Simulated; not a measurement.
Consider the following.

MgO:
```cif
data_Mg2O2
_chemical_formula_sum 'Mg2 O2'
_space_group_name_H-M_alt 'P 1'
_space_group_IT_number 1
_cell_length_a 3.45109
_cell_length_b 3.45109
_cell_length_c 4.13767
_cell_angle_alpha 90.000
_cell_angle_beta 90.000
_cell_angle_gamma 120.000
loop_
_space_group_symop_operation_xyz
  'x, y, z'
loop_
_atom_site_label
_atom_site_type_symbol
_atom_site_fract_x
_atom_site_fract_y
_atom_site_fract_z
_atom_site_occupancy
Mg1 Mg 0.66667 0.33333 0.75000 1
Mg2 Mg 0.33333 0.66667 0.25000 1
O1 O 0.66667 0.33333 0.25000 1
O2 O 0.33333 0.66667 0.75000 1
```

This is the LDA-relaxed structure.

All from the unnamed program at the LDA level (PAW), unless another level is named. Estimate the static dielectric constant ε0 (ions relaxed, cell fixed).

5.85 (xx = yy), 9.12 (zz).

And the Born charges (a third of the trace)?

Mg +1.84, O -1.84 e.

What about the electronic dielectric constant ε∞ (DFPT)?

3.00 (xx = yy), 3.02 (zz).

Space group P6_3/mmc. The workflow started from a Materials Project entry (that database holds measured and hypothetical structures alike); the Crystallography Open Database copy checked does not list it. It is not the phase usual at ambient conditions (space group No. 225). Symmetry was held in the LDA relaxation; phonons on a q-mesh show no instability.

Potentials: the later of the program's two PAW sets.
